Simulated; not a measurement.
**Relaxation of TeAs**

Level of theory: DFT PBEsol, scalar-relativistic, plane waves, PAW. Settings: 420 eV cutoff, 12×12×12 k-mesh, Gaussian smearing of 0.10 eV, no spin polarisation.

What was changed in SbAs: Sb → Te on all its sites, cell and atoms relaxed.

A cell with an odd number of electrons and no spin polarisation is a metal by construction and may be lower with spin.

Command:

```bash
dft run input.yaml --threads 1 --pin off --max-ram 2560MiB --backend cpu --events-out ev --progress --plain --runs-dir out
```

Input:

```yaml
crystal:
  lattice:
    - [2.0323822349, 1.1733964304, 3.3185773827]
    - [-2.0323822349, 1.1733964304, 3.3185773827]
    - [0.0, -2.3467928609, 3.3185773826]
  atoms:
    - { symbol: Te, position: [0.5, 0.5, 0.5] }
    - { symbol: As, position: [0.0, 0.0, 0.0] }
basis:
  ecutwfc: 420
kpoints:
  mp_grid: { grid: [12, 12, 12] }
hamiltonian:
  xc: pbesol
scf:
  occupations: { method: gaussian, width: 0.1 }
output:
  forces: true
  stress: true
  eigenvalues: true
relax:
  adjacent_minimum: "off"
  f_tol: 0.01
  max_steps: 60
  cell: { stress_tol: 0.1 }
```

F is the free energy. Steps run on the plane waves of an earlier cell, but the last one, and at times one on the way, on a freshly chosen basis, so a repeated geometry can differ a little in energy.

At step 2 the energy rises: a step can overshoot before the optimiser corrects it.

Steps:

| step | F − F(1) (eV) | largest force component (eV/Å) | V (Å³/atom) | P (GPa) |
| --- | --- | --- | --- | --- |
| 1 | 0.0000 | 0.000 | 23.742 | 4.16 |
| 2 | 0.0049 | 0.000 | 26.464 | -3.62 |
| 3 | -0.0306 | 0.000 | 25.045 | -0.14 |
| 4 | -0.0306 | 0.000 | 25.000 | -0.01 |
| 5 | -0.0311 | 0.000 | 25.000 | -0.01 |

Relaxed structure:

```yaml
crystal:
  lattice:
    - [2.06765, 1.19376, 3.37619]
    - [-2.06765, 1.19376, 3.37619]
    - [0.00000, -2.38751, 3.37619]
  atoms:
    - { symbol: Te, position: [0.50000, 0.50000, 0.50000] }
    - { symbol: As, position: [0.00000, 0.00000, 0.00000] }
```

It takes space group Fm-3m (No. 225, cubic). Conventional cell: a = 5.848 Å, b = 5.848 Å, c = 5.848 Å, α = 90.00°, β = 90.00°, γ = 90.00°. Around Te (site symmetry m-3m) lie 6 As at 2.92 Å. Around As (site symmetry m-3m) lie 6 Te at 2.92 Å.

The run converged. Time: 47 s on 1 thread of Arm Neoverse V1, with other jobs on the host, peak memory 0.46 GiB.